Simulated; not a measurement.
Mg2Sn:
```cif
data_Mg2Sn
_chemical_formula_sum 'Mg2 Sn1'
_space_group_name_H-M_alt 'P 1'
_space_group_IT_number 1
_cell_length_a 4.81997
_cell_length_b 4.81997
_cell_length_c 4.81997
_cell_angle_alpha 60.000
_cell_angle_beta 60.000
_cell_angle_gamma 60.000
loop_
_space_group_symop_operation_xyz
  'x, y, z'
loop_
_atom_site_label
_atom_site_type_symbol
_atom_site_fract_x
_atom_site_fract_y
_atom_site_fract_z
_atom_site_occupancy
Mg1 Mg 0.25000 0.25000 0.25000 1
Mg2 Mg 0.75000 0.75000 0.75000 1
Sn1 Sn 0.00000 0.00000 0.00000 1
```

Relaxed with the unnamed program at the PBE level (PAW). Indices refer to the conventional cell of Fm-3m, a = b = c = 6.816 Å, α = β = γ = 90.00°.

**Question.** Simulate the powder diffraction pattern (Cu Kα, λ = 1.54184 Å; lines above 1 %) up to 2θ = 90°.

**Answer.** Simulated powder pattern, Cu Kα, λ = 1.54184 Å (kinematic, ideal powder, no thermal factors, no anomalous dispersion; the 30 strongest lines at most, above 1 %, up to 2θ = 90°):

```json
[
 {"2θ (°)": "22.59", "d (Å)": "3.935", "I/Imax (%)": "100", "hkl": "(111)"},
 {"2θ (°)": "26.15", "d (Å)": "3.408", "I/Imax (%)": "16", "hkl": "(200)"},
 {"2θ (°)": "37.31", "d (Å)": "2.410", "I/Imax (%)": "84", "hkl": "(220)"},
 {"2θ (°)": "44.06", "d (Å)": "2.055", "I/Imax (%)": "51", "hkl": "(311)"},
 {"2θ (°)": "46.13", "d (Å)": "1.968", "I/Imax (%)": "4.8", "hkl": "(222)"},
 {"2θ (°)": "53.79", "d (Å)": "1.704", "I/Imax (%)": "14", "hkl": "(400)"},
 {"2θ (°)": "59.07", "d (Å)": "1.564", "I/Imax (%)": "21", "hkl": "(331)"},
 {"2θ (°)": "60.77", "d (Å)": "1.524", "I/Imax (%)": "6.3", "hkl": "(420)"},
 {"2θ (°)": "67.29", "d (Å)": "1.391", "I/Imax (%)": "28", "hkl": "(422)"},
 {"2θ (°)": "71.98", "d (Å)": "1.312", "I/Imax (%)": "15", "hkl": "(511)+(333)"},
 {"2θ (°)": "79.55", "d (Å)": "1.205", "I/Imax (%)": "8.6", "hkl": "(440)"},
 {"2θ (°)": "83.99", "d (Å)": "1.152", "I/Imax (%)": "15", "hkl": "(531)"},
 {"2θ (°)": "85.47", "d (Å)": "1.136", "I/Imax (%)": "3.2", "hkl": "(442)+(600)"}
]
```

Symmetry was held in the PBE relaxation; of distortions, only those at the zone centre were tested. Spin–orbit coupling is left out wherever it is not named.

Potentials: the later of the program's two PAW sets.
